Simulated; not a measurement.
## Property card for V₂GeB₂

V2GeB2:
```
CELL_PARAMETERS angstrom
      2.98988     0.00000     0.00000
     -1.49494     2.58931     0.00000
      0.00000     0.00000     6.65656
ATOMIC_POSITIONS crystal
  V  0.33333 0.66667 0.71383
  V  0.33333 0.66667 0.28617
  Ge 0.00000 0.00000 0.00000
  B  0.00000 0.00000 0.50000
  B  0.66667 0.33333 0.50000
```

Space group P-6m2 (No. 187); conventional cell a = 2.990 Å, b = 2.990 Å, c = 6.657 Å, α = 90.00°, β = 90.00°, γ = 120.00°.

Method: DFT-PBEsol with PAW potentials. Geometry: relaxed at this level of theory. Other levels are named where they apply.

Cell and energy:

| Item | Value |
|---|---|
| Volume per atom | 10.31 Å³ |
| Density | 6.32 g/cm³ |
| Formation energy from the elements (no fitted shifts) | -0.67 eV/atom |

Electronic structure:

| Property | Result |
|---|---|
| Electronic character | metallic (no gap) |
| Density of states at the Fermi level | 0.52 states/eV per atom (mean over ±0.08 eV) |
| Gap with spin–orbit coupling | none (metallic) |

Magnetism:

| Quantity | Result |
|---|---|
| Magnetic order | non-magnetic (starting moments vanished) |

Mechanics:

| Item | Result |
|---|---|
| Bulk modulus (Birch–Murnaghan fit) | 216 GPa |
| Pressure derivative B′ | 4.4 |

The start of the workflow was typed in or built on a structure type; neither database checked (COD, Materials Project) lists it. Its standing as an ambient phase is unchecked. The PBEsol relaxation kept the symmetry of its start; its stability against distortions is not shown here. The workflow began spin-polarised and lost its moments. The references are the lowest solids computed at this level, not always the standard phases. Scalar-relativistic: spin–orbit coupling is off unless named, which matters more the heavier the elements.

Potentials: the earlier of the program's two PAW sets. The files were generated under PBE; for other functionals the program regenerates the frozen cores, and for LDA and PBEsol the local potential too.
